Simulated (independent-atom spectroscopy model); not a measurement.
Simulated for a thin specimen: atoms × partial cross section (first Born approximation, Dirac-Hartree-Slater continuum), single scattering, no white lines or giant resonances. Listed are K, p, d and f edges from 35 to 3200 eV; where a pair is split by more than 0.35 of the window only the lower edge is given, and overlap of windows is ignored. Conditions: 80 keV beam, collection semi-angle 10 mrad, window 100 eV.

**Question.** Which composition gives this spectrum?

```
edge (eV)  relative intensity
       58               100.0
      368                23.1
      573                 2.4
     1071                0.17
```

In this model the signal per atom, relative to the largest, is 1.00 for the peak at 58, 0.00338 for the peak at 1071.

A. NaAg₃
B. Na₃Ag
C. Na₂Ag
D. NaAg₂

**Answer.** D. Assignments: 58 Ag N2,3, 368 Ag M4,5, 573 Ag M2,3, 1071 Na K. Intensity over signal per atom gives Ag 100.0/1.00 ≈ 100, Na 0.17/0.00338 ≈ 50, in the ratio 2 : 1.
